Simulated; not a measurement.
Here is the system:

CaCo$_{2}$Ge$_{2}$:
```
CaCo2Ge2
1.0
   -1.96729     1.96729     5.14426
    1.96729    -1.96729     5.14426
    1.96729     1.96729    -5.14426
Ca Co Ge
1 2 2
Cartesian
  0.00000   0.00000   0.00000
  1.96729   0.00000   2.57213
  0.00000   1.96729   2.57213
  0.00000   0.00000   3.78249
  0.00000   0.00000   6.50604
```

This is the r²SCAN-relaxed structure.

Q: All from DFT-r²SCAN with PAW potentials, unless another level is named. Give the electronic character.

A: metallic (no gap).

Q: What about the formation energy from the elements (no fitted shifts)?

A: -0.40 eV/atom.

Q: Predict the density of states at the Fermi level.

A: 0.32 states/eV per atom (mean over ±0.08 eV).

Space group I4/mmm. The first step of the workflow began from a Materials Project structure, measured or hypothetical; the Crystallography Open Database copy checked does not list it. Whether it is the stable phase at ambient conditions was not checked. The r²SCAN relaxation kept the symmetry of its start; its stability against distortions is not shown here. No spin polarisation was allowed. The references are the lowest solids computed at this level, not always the standard phases. Spin–orbit coupling is left out wherever it is not named.

Potentials: the later of the program's two PAW sets.
